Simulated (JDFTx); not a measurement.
An input for a modified build of JDFTx (K(110), linear PCM (GLSSA13), water, 1 M NaF; bohr, hartree) and the course of its log:

```
lattice \
  9.0647056055 0.0000000000 0.0000000000 \
  0.0000000000 12.8194295979 0.0000000000 \
  0.0000000000 0.0000000000 43.8416460913
coords-type Lattice
ion K 0.5000000000 0.5000000000 -0.1550701170 0
ion K 0.0000000000 0.0000000000 -0.0516900390 0
ion K 0.5000000000 0.5000000000 0.0516900390 0
ion K 0.0000000000 0.0000000000 0.1550701170 0
ion-species pseudo/k_pbe_v1.4.upf
elec-cutoff 20 100
elec-ex-corr gga-PBE
coulomb-interaction Slab 001
coulomb-truncation-embed 0 0 0
kpoint-folding 4 4 1
elec-smearing Fermi 0.01
elec-n-bands 28
electronic-scf nIterations 100 energyDiffThreshold 1e-08
fluid LinearPCM
pcm-variant GLSSA13
fluid-solvent H2O
fluid-cation Na+ 1
fluid-anion F- 1
fluid-minimize nIterations 400 knormThreshold 1e-11
wavefunction read vac.wfns
elec-initial-eigenvals vac.eigenvals
dump-name f0.$VAR
dump End State Ecomponents EigStats BandEigs Forces ElecDensity IonicPositions Fillings Kpoints Dtot FluidDebug BoundCharge FluidDensity
```

```
[one cycle in 5 is shown, and the last three; fluid-solver lines are left out]
	FillingsUpdate:  mu: -0.062290047  nElectrons: 36.000000
SCF: Cycle:  0   F: -113.636301540750196   dF: -9.175e-03   |Residual|: 1.156e-02   |deigs|: 1.819e-03
	FillingsUpdate:  mu: -0.051902911  nElectrons: 36.000000
SCF: Cycle:  5   F: -113.641126428647240   dF: -7.912e-04   |Residual|: 9.791e-03   |deigs|: 9.299e-03
	FillingsUpdate:  mu: -0.052128629  nElectrons: 36.000000
SCF: Cycle: 10   F: -113.641731338588940   dF: -9.661e-05   |Residual|: 9.767e-03   |deigs|: 1.876e-04
	FillingsUpdate:  mu: -0.059196923  nElectrons: 36.000000
SCF: Cycle: 15   F: -113.643943935306069   dF: -5.816e-03   |Residual|: 1.547e-02   |deigs|: 6.142e-03
	FillingsUpdate:  mu: -0.048892011  nElectrons: 36.000000
SCF: Cycle: 20   F: -113.642246064437714   dF: +9.139e-05   |Residual|: 8.283e-03   |deigs|: 2.476e-03
	FillingsUpdate:  mu: -0.049761860  nElectrons: 36.000000
SCF: Cycle: 25   F: -113.643625438185538   dF: -3.003e-03   |Residual|: 9.313e-03   |deigs|: 4.416e-03
	FillingsUpdate:  mu: -0.062990802  nElectrons: 36.000000
SCF: Cycle: 30   F: -113.651076037552869   dF: -2.077e-02   |Residual|: 1.204e-02   |deigs|: 2.618e-02
	FillingsUpdate:  mu: -0.061948059  nElectrons: 36.000000
SCF: Cycle: 35   F: -113.653484170313746   dF: +1.262e-03   |Residual|: 1.545e-02   |deigs|: 3.675e-03
	FillingsUpdate:  mu: -0.060656901  nElectrons: 36.000000
SCF: Cycle: 40   F: -113.647943108610534   dF: +9.077e-03   |Residual|: 8.004e-03   |deigs|: 1.260e-02
	FillingsUpdate:  mu: -0.064597756  nElectrons: 36.000000
SCF: Cycle: 45   F: -113.652501791331716   dF: +9.535e-04   |Residual|: 8.218e-03   |deigs|: 1.175e-03
	FillingsUpdate:  mu: -0.060877532  nElectrons: 36.000000
SCF: Cycle: 50   F: -113.648355353418197   dF: +2.863e-03   |Residual|: 7.259e-03   |deigs|: 4.427e-03
	FillingsUpdate:  mu: -0.060766093  nElectrons: 36.000000
SCF: Cycle: 55   F: -113.649100857654290   dF: -6.719e-04   |Residual|: 8.466e-03   |deigs|: 9.973e-04
	FillingsUpdate:  mu: -0.056624082  nElectrons: 36.000000
SCF: Cycle: 60   F: -113.654211638376694   dF: +5.425e-04   |Residual|: 1.751e-02   |deigs|: 1.620e-03
	FillingsUpdate:  mu: -0.059079462  nElectrons: 36.000000
SCF: Cycle: 65   F: -113.658753874494948   dF: -1.037e-02   |Residual|: 1.395e-02   |deigs|: 7.538e-03
	FillingsUpdate:  mu: -0.050700175  nElectrons: 36.000000
SCF: Cycle: 70   F: -113.665560636831401   dF: -4.660e-03   |Residual|: 2.251e-02   |deigs|: 5.453e-03
	FillingsUpdate:  mu: -0.060301143  nElectrons: 36.000000
SCF: Cycle: 75   F: -113.657298231721811   dF: -6.582e-03   |Residual|: 1.331e-02   |deigs|: 4.606e-03
	FillingsUpdate:  mu: -0.060989125  nElectrons: 36.000000
SCF: Cycle: 80   F: -113.653372037989101   dF: +1.263e-03   |Residual|: 8.196e-03   |deigs|: 2.084e-03
	FillingsUpdate:  mu: -0.055327370  nElectrons: 36.000000
SCF: Cycle: 85   F: -113.646467597232771   dF: -9.895e-03   |Residual|: 1.064e-02   |deigs|: 1.098e-02
	FillingsUpdate:  mu: -0.059385051  nElectrons: 36.000000
SCF: Cycle: 90   F: -113.656222412489200   dF: -2.118e-03   |Residual|: 1.068e-02   |deigs|: 2.005e-03
	FillingsUpdate:  mu: -0.041309439  nElectrons: 36.000000
SCF: Cycle: 95   F: -113.635356692584452   dF: +1.978e-02   |Residual|: 2.263e-02   |deigs|: 1.797e-02
	FillingsUpdate:  mu: -0.056795003  nElectrons: 36.000000
SCF: Cycle: 97   F: -113.653026150966070   dF: -3.242e-03   |Residual|: 8.792e-03   |deigs|: 2.646e-03
	FillingsUpdate:  mu: -0.058028488  nElectrons: 36.000000
SCF: Cycle: 98   F: -113.656205900078433   dF: -3.180e-03   |Residual|: 9.235e-03   |deigs|: 1.891e-03
	FillingsUpdate:  mu: -0.057982573  nElectrons: 36.000000
SCF: Cycle: 99   F: -113.661369390675574   dF: -5.163e-03   |Residual|: 1.238e-02   |deigs|: 4.701e-03
SCF: None of the convergence criteria satisfied after 100 iterations.
IonicMinimize: Iter:   0  F: -113.661369390675574  |grad|_K:  0.000e+00
IonicMinimize: Converged (|grad|_K<1.000000e-04).
```

This run gave no converged result. The electronic loop ended without meeting its threshold, so the last energy, levels and forces aren't results.
